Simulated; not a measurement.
A run. Input:

Input:
```yaml
crystal:
  lattice:
    - [4.6502613679, 0.0, 0.0]
    - [-2.3251306839, 4.0272444788, 0.0]
    - [0.0, 0.0, 7.5954503028]
  atoms:
    - { symbol: Ag, position: [0.3333333333, 0.6666666667, 0.0023790053] }
    - { symbol: Ag, position: [0.6666666667, 0.3333333333, 0.5023790053] }
    - { symbol: I, position: [0.3333333333, 0.6666666667, 0.3775209947] }
    - { symbol: I, position: [0.6666666667, 0.3333333333, 0.8775209947] }
kpoints:
  mp_grid: { grid: [6, 6, 3] }
hamiltonian:
  xc: r2scan
  pseudopotentials: { paw: { folder: ./paw }, kind: paw }
scf:
  occupations: { method: fixed }
output:
  optics: { e_range: [0.0, 15.0], de: 0.05, sigma: 0.1, bands: { spectra_wanted_up_to: 12 eV } }
```

Output (shortened):

```
output.optics: the spectra are integrated over the Brillouin zone by k·p interpolation around the k-points, where levels, occupations, output.optics.sigma and …
Pseudopotential: Ag, paw, valence charge 19
Pseudopotential: I, paw, valence charge 17
Functional definition: r2SCAN
Crystal: 4 atoms, lattice volume = 142.246 Å³
Basis set: ecut = 500 eV, 3657 PW (Γ), exchange–correlation on 144×144×240 points (64 copies of the dense FFT grid, shifted against one another)
Bands: 44, of which v1, the nominal top of the filled ones, is band 36 counted from 1 (35 counted from 0)
Symmetry: 12 space group operations
Space group: P63mc (ITA 186), of the structure as read, at distance tolerance 5.2e-5 Å
k-points: 14 of 108 (time reversal used)
SCF iter   1: F=—  HF=-30267.013962 eV  |F-HF|=—  |Δ(HF+E_count)|=         —  Δρ=4.80e-2  dr2=4.90e0  dr2_τ=5.00e-2  ethr=3.10e-3  ⟨swp⟩=5.0  Hψ=1976  notcnv=0  defer=76
preconditioner: auto → Resta (q_TF=auto, 2.436 Å⁻¹)
SCF iter   2: F=—  HF=-30265.502006 eV  |F-HF|=—  |Δ(HF+E_count)|=    1.51e0  Δρ=1.34e-2  dr2=3.82e-1  dr2_τ=3.48e-2  ethr=3.10e-3  ⟨swp⟩=4.0  Hψ=1329  notcnv=0  defer=83
SCF iter   3: F=—  HF=-30265.452477 eV  |F-HF|=—  |Δ(HF+E_count)|=   4.95e-2  Δρ=5.15e-3  dr2=3.90e-2  dr2_τ=1.09e-3  ethr=5.30e-4  ⟨swp⟩=3.0  Hψ=837  notcnv=0  defer=83
SCF iter   4: F=—  HF=-30265.472727 eV  |F-HF|=—  |Δ(HF+E_count)|=   2.02e-2  Δρ=1.58e-3  dr2=3.44e-3  dr2_τ=9.48e-5  ethr=5.41e-5  ⟨swp⟩=3.9  Hψ=1308  notcnv=0  defer=83
SCF iter   5: F=—  HF=-30265.474110 eV  |F-HF|=—  |Δ(HF+E_count)|=   1.38e-3  Δρ=4.65e-4  dr2=5.62e-4  dr2_τ=1.55e-5  ethr=4.78e-6  ⟨swp⟩=2.0  Hψ=1070  notcnv=0  defer=83
SCF iter   6: F=—  HF=-30265.474087 eV  |F-HF|=—  |Δ(HF+E_count)|=   2.30e-5  Δρ=1.69e-4  dr2=7.93e-5  dr2_τ=1.44e-6  ethr=7.81e-7  ⟨swp⟩=2.6  Hψ=903  notcnv=0  defer=83
SCF iter   7: F=—  HF=-30265.474091 eV  |F-HF|=—  |Δ(HF+E_count)|=   4.08e-6  Δρ=5.88e-5  dr2=4.44e-6  dr2_τ=1.51e-7  ethr=1.10e-7  ⟨swp⟩=2.0  Hψ=830  notcnv=0  defer=83
SCF iter   8: F=—  HF=-30265.474068 eV  |F-HF|=—  |Δ(HF+E_count)|=   2.26e-5  Δρ=1.59e-5  dr2=3.47e-7  dr2_τ=1.68e-8  ethr=6.17e-9  ⟨swp⟩=2.0  Hψ=1077  notcnv=0  defer=83
SCF iter  12: F=-30265.474068 eV  HF=-30265.474068 eV  |F-HF|=7.28e-12  |Δ(HF+E_count)|=    0.00e0  Δρ=2.53e-8  dr2=1.41e-12  dr2_τ=2.08e-14  ethr=1.00e-12  ⟨swp⟩=13.3  Hψ=2925  notcnv=0
SCF 1 converged in 12 iterations: F = -30265.474068 eV  dr2 = 1.41e-12
NSCF: frozen V_eff on 14 k-points
Optics k sum: 0 of 14 k-points
Optics k sum: 1 of 14 k-points
Optics k sum: 2 of 14 k-points
Optics k sum: 3 of 14 k-points
Optics k sum: 4 of 14 k-points
Optics k sum: 5 of 14 k-points
Optics k sum: 6 of 14 k-points
Optics k sum: 7 of 14 k-points
Optics k sum: 8 of 14 k-points
Optics k sum: 9 of 14 k-points
Optics k sum: 10 of 14 k-points
Optics k sum: 11 of 14 k-points
Optics k sum: 12 of 14 k-points
Optics k sum: 13 of 14 k-points
Optics k sum: 14 of 14 k-points
Optics k sum: 0 of 14 k-points
Optics k sum: 1 of 14 k-points
Optics k sum: 2 of 14 k-points
Optics k sum: 3 of 14 k-points
Optics k sum: 4 of 14 k-points
Optics k sum: 5 of 14 k-points
Optics k sum: 6 of 14 k-points
Optics k sum: 7 of 14 k-points
Optics k sum: 8 of 14 k-points
Optics k sum: 9 of 14 k-points
Optics k sum: 10 of 14 k-points
Optics k sum: 11 of 14 k-points
Optics k sum: 12 of 14 k-points
Optics k sum: 13 of 14 k-points
Optics k sum: 14 of 14 k-points
NSCF: frozen V_eff on 1 k-points
NSCF: frozen V_eff on 1 k-points
NSCF: frozen V_eff on 1 k-points
output.optics: what the bands over the 71 summed would add to eps1, eps2 and the energy-loss function is held between a lower and an upper bound (10 Lanczos …
SCF converged after 12 iterations
Free energy (F): -30265.474068 eV
Harris-Foulkes:  -30265.474068 eV  (|F-HF|=7.28e-12)
Internal energy: -30265.474068 eV  (E = F + TS)
E sigma→0 (E₀):  -30265.474068 eV
Fermi energy:    5.996659 eV
--- Per-component energies (eV) ---
  E_band       = -1655.803624
  E_kinetic    = 1256.638044
  E_local      = -11352.057230  (includes V_loc(G=0)·N_el)
  E_nonlocal   = 299.619404
  E_hartree    = 5251.419980
  E_xc         = -501.620253
  E_vxc        = -678.588241  (∫ρ·V_xc dr)
  E_paw        = -17570.739231  (= ΣΔE_a)
  E_vpaw       = -1730.245391  (= ΣTr[D̂ρ^β])
  E_aug_tail   = -0.001100  (compensation charges beyond the density's cutoff)
  E_vtau       = 45.990906  (kinetic-family band-sum trace: ∫τ·v_τ [+ j·A + Jᵃ·Aᵃ] dr)
  E_ewald      = -7647.861252
  E_core_change = -0.872431  (= ΣΔE_core)
  E_smearing   =  0.000000  (= −TS)
  E_closure    = 0.000000  (closes the sum)
  Σ components = -30265.474068   (vs F -30265.474068, Δ=0.00e0)
  [band-id]    e_kinetic+e_local+e_nonlocal+2·e_hartree+e_vxc+e_vpaw+e_augmentation_tail+e_vtau = -1655.803648   (vs E_band -1655.803624, Δ=-2.44e-5)
--- Band table (eV; the first three rows and the last of 14) ---
  k-point 0: bands = ["-86.8396", "-86.8396", "-49.4931", "-49.4931", "-49.4931", "-49.4931", "-49.4930", "-49.4929", "-39.5507", "-39.5505", "-39.5498", "-39.5498", "-39.5497", "-39.5497", "-39.5455", "-39.5455", "-39.5454", "-39.5454", "-6.9774", "-6.7016", …
  k-point 1: bands = ["-86.8396", "-86.8396", "-49.4931", "-49.4931", "-49.4931", "-49.4931", "-49.4930", "-49.4929", "-39.5507", "-39.5506", "-39.5498", "-39.5498", "-39.5498", "-39.5498", "-39.5454", "-39.5454", "-39.5454", "-39.5454", "-6.9106", "-6.7728", …
  k-point 2: bands = ["-86.8396", "-86.8396", "-49.4931", "-49.4931", "-49.4931", "-49.4931", "-49.4930", "-49.4929", "-39.5507", "-39.5505", "-39.5498", "-39.5498", "-39.5498", "-39.5497", "-39.5455", "-39.5455", "-39.5454", "-39.5454", "-6.9182", "-6.6729", …
  k-point 13: bands = ["-86.8396", "-86.8396", "-49.4932", "-49.4932", "-49.4932", "-49.4932", "-49.4929", "-49.4929", "-39.5506", "-39.5506", "-39.5499", "-39.5499", "-39.5498", "-39.5498", "-39.5454", "-39.5454", "-39.5454", "-39.5454", "-6.6342", …
```

Cost: roughly 6 core-minutes on shared cores.

Space group P6_3mc (wurtzite). The cell was relaxed with r²SCAN under the symmetry of its start; of distortions, only those at the zone centre were tested. No spin polarisation was allowed. Spin–orbit coupling is left out wherever it is not named.

Potentials: the earlier of the program's two PAW sets.

The program is a plane-wave DFT code.
